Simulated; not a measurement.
MgF2 (space group Pa-3)

```
CELL_PARAMETERS angstrom
      4.86783     0.00000     0.00000
      0.00000     4.86783     0.00000
      0.00000     0.00000     4.86783
ATOMIC_POSITIONS crystal
  Mg 0.00000 0.50000 0.50000
  Mg 0.50000 0.50000 0.00000
  Mg 0.50000 0.00000 0.50000
  Mg 0.00000 0.00000 0.00000
  F  0.34103 0.15897 0.84103
  F  0.65897 0.84103 0.15897
  F  0.15897 0.84103 0.34103
  F  0.84103 0.15897 0.65897
  F  0.84103 0.34103 0.15897
  F  0.15897 0.65897 0.84103
  F  0.65897 0.65897 0.65897
  F  0.34103 0.34103 0.34103
```

Level of theory: LDA (plane waves to 420 eV, PAW, scalar-relativistic). DFPT wavenumbers on a 6×6×6 k mesh, in cm⁻¹; i marks imaginary ones, q is in fractions of the reciprocal vectors of the cell shown, and the three acoustic modes at Γ are left out. The non-analytic (LO-TO) term is not included, so polar modes at Γ have their transverse values. MgF2 was relaxed with its symmetry unable to fall. This structure of MgF2 comes from the Materials Project and wasn't matched to a measured cell, so whether it has been observed is unchecked; the measured ambient cells at hand have space group No. 136.

Is the structure dynamically stable at Γ?

No imaginary mode at these points (lowest 117 cm⁻¹ at Γ); other wave vectors were not tested.

List the wavenumbers at Γ, with degeneracies.


```csv
q,wavenumbers (cm⁻¹)
Γ,"117 (×3), 189, 242 (×3), 244, 261 (×2), 286 (×3), 297 (×2), 312, 380 (×3), 381 (×3), 437 (×3), 446 (×3), 467 (×2), 475 (×3)"
```
